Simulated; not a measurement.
NbNF2:
```
NbNF2
1.0
    4.07954     0.00000     0.00000
    0.00000     4.07954     0.00000
    0.00000     0.00000     3.85486
Nb N F
1 1 2
Direct
  0.00000   0.00000   0.00000
  0.00000   0.00000   0.50000
  0.50000   0.00000   0.00000
  0.00000   0.50000   0.00000
```

Relaxed with PBEsol. Special points in fractions of this cell's reciprocal vectors: Γ (0.000, 0.000, 0.000); X (0.000, 0.500, 0.000); M (0.500, 0.500, 0.000); Z (0.000, 0.000, 0.500); R (0.000, 0.500, 0.500); A (0.500, 0.500, 0.500).

### Question
List the band energies nearest the Fermi level at these points for the unnamed program at the PBEsol level (PAW).

### Answer
In eV from the Fermi level; about four levels below and three above (degenerate sets whole), none deeper than 8.9 eV; points with the same levels are listed once.

| k | below | above |
|---|---|---|
| Γ ↑ | -5.75 -0.67 -0.67 -0.22 | 0.05 0.16 0.16 |
| X ↑ | -5.93 -1.33 -0.64 -0.01 | 0.20 1.01 1.37 |
| M ↑ | -5.44 -1.26 -1.26 -0.07 | 1.40 1.40 1.93 |
| Z ↑ | -5.54 -3.27 -3.27 -0.15 | 2.19 4.56 4.68 4.68 |
| R ↑ | -6.00 -5.47 -3.22 -2.05 | 1.07 3.35 4.69 |
| A ↑ | -5.43 -5.40 -2.00 -2.00 | 2.00 4.84 4.84 |
| Γ ↓ | -5.75 -0.61 -0.61 -0.23 | 0.16 0.16 0.23 |
| X ↓ | -6.35 -5.93 -1.29 -0.58 | 0.17 0.20 1.00 |
| M ↓ | -6.40 -6.40 -5.44 -1.21 -1.21 | 0.11 1.41 1.41 |
| Z ↓ | -5.41 -3.24 -3.24 -0.16 | 2.19 4.57 4.70 4.70 |
| R ↓ | -6.00 -5.35 -3.18 -2.02 | 1.06 3.35 4.71 |
| A ↓ | -5.43 -5.27 -1.96 -1.96 | 1.99 4.86 4.86 |

Space group P4/mmm. The start of the workflow was typed in or built on a structure type; neither database checked (COD, Materials Project) lists it. Whether it is the stable phase at ambient conditions was not checked. Symmetry was held in the PBEsol relaxation; its stability against distortions is not shown here. The run is spin-polarised and keeps a small moment of 0.07 μB per cell, mostly on N, which splits the ↑ and ↓ levels; it was not shown to be the lowest magnetic state. The cell computed holds one magnetic atom, so no antiferromagnetic order was within reach. Scalar-relativistic: spin–orbit coupling is off unless named, which matters more the heavier the elements.

Potentials: the earlier of the program's two PAW sets. The files were generated under PBE; for other functionals the program regenerates the frozen cores, and for LDA and PBEsol the local potential too.
